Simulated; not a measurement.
Input:

Input:
```yaml
crystal:
  lattice:
    - [-3.0510311291, 3.0510311291, 4.2981949591]
    - [3.0510311291, -3.0510311291, 4.2981949591]
    - [3.0510311291, 3.0510311291, -4.2981949591]
  atoms:
    - { symbol: Mg, position: [0.0, 0.0, 0.0] }
    - { symbol: Co, position: [0.3977773748, 0.3977773748, 0.638252789] }
    - { symbol: Co, position: [0.6022226252, 0.2404754142, 0.0] }
    - { symbol: Co, position: [0.7595245858, 0.7595245858, 0.361747211] }
    - { symbol: Co, position: [0.2404754142, 0.6022226252, 0.0] }
    - { symbol: Ge, position: [0.4601680412, 0.4601680412, 0.3316364602] }
    - { symbol: Ge, position: [0.5398319588, 0.871468419, 0.0] }
    - { symbol: Ge, position: [0.128531581, 0.128531581, 0.6683635398] }
    - { symbol: Ge, position: [0.871468419, 0.5398319588, 0.0] }
    - { symbol: Ge, position: [0.5, 0.0, 0.5] }
    - { symbol: Ge, position: [0.0, 0.5, 0.5] }
kpoints:
  mp_grid: { grid: [10, 10, 10] }
  band_path:
    path:
      - [[0.0, 0.0, 0.0], [0.0, 0.0, 0.5], [0.25, 0.25, 0.25], [0.0, 0.5, 0.0], [0.0, 0.0, 0.0], [0.5, 0.5, -0.5], [0.375968241, 0.624031759, -0.375968241]]  # Γ-X-P-N-Γ-M-S
      - [[-0.375968241, 0.375968241, 0.375968241], [0.0, 0.0, 0.0]]  # S_0-Γ
      - [[0.0, 0.0, 0.5], [-0.251936482, 0.251936482, 0.5]]  # X-R
      - [[0.5, 0.5, -0.251936482], [0.5, 0.5, -0.5]]  # G-M
    npoints: 12
hamiltonian:
  xc: r2scan
  pseudopotentials: { paw: { folder: ./paw }, kind: paw }
scf:
  n_extra_bands: 22
  convergence: { dr2_threshold: 0.0000000001 }
  occupations: { method: gaussian, width: 0.05 }
checkpoint: { write: metal.run }
output:
  forces: true
  stress: true
  eigenvalues: true
  cutoff_correction: 700 eV
  dos:
    e_range: [-15.0, 12.0]
    de: 0.05
    nscf_kmesh: { grid: [15, 15, 15] }
    projected: { site_lists: { cell: [Co, Ge, Mg] } }
```

Output (shortened):

```
Pseudopotential: Mg, paw, valence charge 10
Pseudopotential: Co, paw, valence charge 17
Pseudopotential: Ge, paw, valence charge 14
Functional definition: r2SCAN
Crystal: 11 atoms, lattice volume = 160.044 Å³
Basis set: ecut = 500 eV, 4015 PW (Γ), exchange–correlation on 180×180×180 points (64 copies of the dense FFT grid, shifted against one another)
Bands: 103, of which v1, the nominal top of the filled ones, is band 81 counted from 1 (80 counted from 0)
Symmetry: 8 space group operations
Space group: I-42m (ITA 121), of the structure as read, at distance tolerance 5.4e-5 Å
k-points: 102 of 1000 (time reversal used)
SCF iter   1: F=—  HF=-48280.536547 eV  |F-HF|=—  |Δ(HF+E_count)|=         —  Δρ=2.26e-1  dr2=8.63e1  dr2_τ=9.05e-1  ethr=3.10e-3  ⟨swp⟩=6.0  Hψ=38647  notcnv=0  defer=11
preconditioner: auto → Kerker (q_TF=auto, 2.734 Å⁻¹)
SCF iter   2: F=—  HF=-48279.943553 eV  |F-HF|=—  |Δ(HF+E_count)|=   5.93e-1  Δρ=2.51e-1  dr2=6.07e1  dr2_τ=7.76e-1  ethr=3.10e-3  ⟨swp⟩=4.0  Hψ=23930  notcnv=0  defer=1522
SCF iter   3: F=—  HF=-48272.465714 eV  |F-HF|=—  |Δ(HF+E_count)|=    7.48e0  Δρ=3.86e-2  dr2=5.74e0  dr2_τ=2.63e-2  ethr=3.10e-3  ⟨swp⟩=3.0  Hψ=21744  notcnv=0  defer=1560
SCF iter   4: F=—  HF=-48271.585396 eV  |F-HF|=—  |Δ(HF+E_count)|=   8.80e-1  Δρ=7.03e-2  dr2=5.70e0  dr2_τ=7.91e-2  ethr=3.10e-3  ⟨swp⟩=2.5  Hψ=15300  notcnv=0  defer=1525
SCF iter   5: F=—  HF=-48271.625919 eV  |F-HF|=—  |Δ(HF+E_count)|=   4.05e-2  Δρ=3.44e-2  dr2=1.13e0  dr2_τ=9.57e-3  ethr=3.10e-3  ⟨swp⟩=2.0  Hψ=11686  notcnv=0  defer=1531
SCF iter   6: F=—  HF=-48271.541015 eV  |F-HF|=—  |Δ(HF+E_count)|=   8.49e-2  Δρ=1.96e-2  dr2=7.64e-1  dr2_τ=5.05e-3  ethr=6.97e-4  ⟨swp⟩=2.3  Hψ=12813  notcnv=0  defer=1538
SCF iter   7: F=—  HF=-48271.494381 eV  |F-HF|=—  |Δ(HF+E_count)|=   4.66e-2  Δρ=1.43e-2  dr2=3.76e-1  dr2_τ=1.59e-3  ethr=4.71e-4  ⟨swp⟩=2.0  Hψ=11867  notcnv=0  defer=1535
SCF iter   8: F=—  HF=-48271.461189 eV  |F-HF|=—  |Δ(HF+E_count)|=   3.32e-2  Δρ=2.56e-3  dr2=1.64e-2  dr2_τ=7.75e-5  ethr=2.32e-4  ⟨swp⟩=2.2  Hψ=10652  notcnv=0  defer=1535
SCF iter  17: F=-48271.459106 eV  HF=-48271.459106 eV  |F-HF|=0.00e0  |Δ(HF+E_count)|=  2.91e-11  Δρ=1.75e-7  dr2=5.61e-11  dr2_τ=6.92e-13  ethr=1.00e-12  ⟨swp⟩=10.2  Hψ=55973  notcnv=0
SCF 1 converged in 17 iterations: F = -48271.459106 eV  dr2 = 5.61e-11
NSCF: frozen V_eff on 112 k-points
NSCF: frozen V_eff on 288 k-points
SCF converged after 17 iterations
Free energy (F): -48271.459106 eV
Harris-Foulkes:  -48271.459106 eV  (|F-HF|=0.00e0)
Internal energy: -48271.455308 eV  (E = F + TS)
E sigma→0 (E₀):  -48271.457207 eV
Entropy (-TS):   -0.003798 eV (-0.345 meV/atom)
Estimated correction to a cutoff of 700 eV: -0.014610 eV
Fermi energy:    13.908155 eV
--- Per-component energies (eV) ---
  E_band       = -2192.605771
  E_kinetic    = 1817.692613
  E_local      = -26902.690491  (includes V_loc(G=0)·N_el)
  E_nonlocal   = 3270.894657
  E_hartree    = 12388.336861
  E_xc         = -773.408598
  E_vxc        = -972.898647  (∫ρ·V_xc dr)
  E_paw        = -18820.238247  (= ΣΔE_a)
  E_vpaw       = -4245.851492  (= ΣTr[D̂ρ^β])
  E_aug_tail   = -0.000351  (compensation charges beyond the density's cutoff)
  E_vtau       = 63.573967  (kinetic-family band-sum trace: ∫τ·v_τ [+ j·A + Jᵃ·Aᵃ] dr)
  E_ewald      = -19244.320158
  E_core_change = -7.721593  (= ΣΔE_core)
  E_smearing   = -0.003798  (= −TS)
  E_closure    =  0.000000  (closes the sum)
  Σ components = -48271.459106   (vs F -48271.459106, Δ=0.00e0)
  [band-id]    e_kinetic+e_local+e_nonlocal+2·e_hartree+e_vxc+e_vpaw+e_augmentation_tail+e_vtau = -2192.606022   (vs E_band -2192.605771, Δ=-2.51e-4)
--- Forces (eV/Å), atoms counted from 1 ---
  atom   1  Mg     0.00000000     0.00000000     0.00000000
  atom   2  Co     0.00144132     0.00144132     0.00546018
  atom   3  Co     0.00144132    -0.00144132    -0.00546018
  atom   4  Co    -0.00144132    -0.00144132     0.00546018
  atom   5  Co    -0.00144132     0.00144132    -0.00546018
  atom   6  Ge    -0.00034598    -0.00034598    -0.00061887
  atom   7  Ge    -0.00034598     0.00034598     0.00061887
  atom   8  Ge     0.00034598     0.00034598    -0.00061887
  atom   9  Ge     0.00034598    -0.00034598     0.00061887
  atom  10  Ge     0.00000000     0.00000000     0.00000000
  atom  11  Ge     0.00000000     0.00000000     0.00000000
  max |Σ_I F_I| component: 2.69e-17 eV/Å
--- Stress (GPa, compression-positive) ---
       -0.004515       0.000000       0.000000
        0.000000      -0.004515       0.000000
        0.000000       0.000000      -0.001254
  P = ⅓ Tr σ = -0.0034 GPa (-0.034 kbar)
--- Band table (eV; the first three rows and the last of 102) ---
  k-point 0: bands = ["-84.5268", "-84.5205", "-84.5205", "-84.5150", "-65.4277", "-46.5752", "-46.5599", "-46.5599", "-46.5231", "-46.5174", "-46.4854", "-46.4854", "-46.4778", "-46.2678", "-46.2443", "-46.2443", "-46.2336", "-30.5821", "-30.5004", …
  k-point 1: bands = ["-84.5268", "-84.5205", "-84.5205", "-84.5150", "-65.4277", "-46.5752", "-46.5600", "-46.5599", "-46.5231", "-46.5174", "-46.4854", "-46.4854", "-46.4778", "-46.2678", "-46.2443", "-46.2443", "-46.2336", "-30.5821", "-30.5004", …
  k-point 2: bands = ["-84.5268", "-84.5205", "-84.5205", "-84.5150", "-65.4277", "-46.5750", "-46.5601", "-46.5600", "-46.5231", "-46.5174", "-46.4854", "-46.4854", "-46.4779", "-46.2678", "-46.2443", "-46.2443", "-46.2336", "-30.5821", "-30.5004", …
  k-point 101: bands = ["-84.5269", "-84.5205", "-84.5205", "-84.5149", "-65.4277", "-46.5753", "-46.5598", "-46.5598", "-46.5231", "-46.5175", "-46.4853", "-46.4853", "-46.4784", "-46.2680", "-46.2443", "-46.2443", "-46.2334", "-30.5821", "-30.5004", …
```

Cost: about 40 core-minutes (a rough figure) on shared cores.

The workflow started from a Materials Project entry (that database holds measured and hypothetical structures alike); the Crystallography Open Database copy checked does not list it. Whether it is the stable phase at ambient conditions was not checked. The cell was relaxed with r²SCAN under the symmetry of its start; its stability against distortions is not shown here. No spin polarisation was allowed. Scalar-relativistic: spin–orbit coupling is off unless named, which matters more the heavier the elements.

Potentials: the earlier of the program's two PAW sets. The files were generated under PBE; for other functionals the program regenerates the frozen cores, and for LDA and PBEsol the local potential too.

The program is a plane-wave DFT code.
